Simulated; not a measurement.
All numbers below come from DFT PBE, scalar-relativistic, plane waves, PAW. Settings: cutoff 420 eV, Γ-centred meshes spaced at most about 0.3 Å⁻¹, and about 0.25 Å⁻¹ or finer for metals (2π included), Gaussian smearing. No spin polarisation.

Formation energies are uncorrected and refer to the elements' standard structures at the same level.

All energies are static (0 K, no zero-point motion). Kohn–Sham gaps at this level usually fall short of measured ones.

The competitors are the elements and 13 reference phases of this chemical system (from databases or known types, among them Co2Si, Co3Ru, Co3Si, Co4Ru, CoRu, CoSi, CoSi2, CoSi3), relaxed at the same level; other known phases may be missing.

Q: Find a crystal containing Co, Si and Ru that lies within 0.1 eV/atom of the hull of database phases or under it, and is metallic.

A: Co₂Si₅Ru₃, space group P4/mmm (No. 123), at -0.522 eV/atom against the elements, with no gap on its mesh. Co is surrounded by 8 Si at 2.43–2.44 Å, 1 Co at 2.60 Å, 1 Ru at 2.78 Å and 4 Co at 2.91 Å; Si on a site of symmetry 4mm is surrounded by 8 Ru at 2.53–2.54 Å and 6 Si at 2.91–2.95 Å; Si on a second site of symmetry 4mm has 4 Co at 2.44 Å, 4 Ru at 2.53 Å, 1 Si at 2.60 Å and 5 Si at 2.91–2.95 Å; Ru on a site of symmetry 4/mmm is surrounded by 8 Si at 2.53 Å and 6 Ru at 2.91–2.95 Å; 2 more sites not described.

Space group P4/mmm (No. 123). a = 2.912 Å, b = 2.912 Å, c = 14.053 Å, α = 90.00°, β = 90.00°, γ = 90.00°
| atom | site | symmetry | x | y | z |
| --- | --- | --- | --- | --- | --- |
| Co | 2g | 4mm | 0.0000 | 0.0000 | 0.4076 |
| Si | 2h | 4mm | 0.5000 | 0.5000 | 0.1047 |
| Si | 2h | 4mm | 0.5000 | 0.5000 | 0.3146 |
| Si | 1d | 4/mmm | 0.5000 | 0.5000 | 0.5000 |
| Ru | 1a | 4/mmm | 0.0000 | 0.0000 | 0.0000 |
| Ru | 2g | 4mm | 0.0000 | 0.0000 | 0.2100 |

The lowest competing mixture:

```csv
phase,space group,source,share of atoms,ΔE_f (eV/atom)
CoSi,P2_13 (No. 198),Materials Project,0.4000,-0.606
SiRu,P2_13 (No. 198),Materials Project,0.6000,-0.633
```

The candidate lies 100 meV/atom above it. The candidate matches no cell in the subsets of the Crystallography Open Database and the Materials Project at hand. It is metastable at best. Checks: no imaginary mode at Γ (other wave vectors untested). The answer needn't be unique; the calculation gave this one.
